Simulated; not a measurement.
Data:

BRh:
Space group Pm-3m (No. 221); a = b = c = 2.681 Å, α = β = γ = 90.00°

| atom | site | symmetry | x | y | z |
|---|---|---|---|---|---|
| Rh | 1a | m-3m | 0.0000 | 0.0000 | 0.0000 |
| B | 1b | m-3m | 0.5000 | 0.5000 | 0.5000 |

This is the PBEsol-relaxed structure.

**Question.** All from PBEsol (plane waves, PAW), unless another level is named. Give the electronic character.

**Answer.** metallic (no gap).

**Question.** Next, the formation energy from the elements (no fitted shifts)?

**Answer.** -0.058 eV/atom.

**Question.** And the density of states at the Fermi level?

**Answer.** 0.30 states/eV per atom (mean over ±0.08 eV).

**Question.** Next, the gap with spin–orbit coupling?

**Answer.** none (metallic).

The cell is a constructed one: a structure type filled with these elements; neither database checked (COD, Materials Project) lists it. Whether it is the stable phase at ambient conditions was not checked. Symmetry was held in the PBEsol relaxation. At this level the phase is dynamically unstable (imaginary phonons). No spin polarisation was allowed. The references are the lowest solids computed at this level, not always the standard phases. Spin–orbit coupling is left out wherever it is not named.

Potentials: the earlier of the program's two PAW sets. The files were generated under PBE; for other functionals the program regenerates the frozen cores, and for LDA and PBEsol the local potential too.
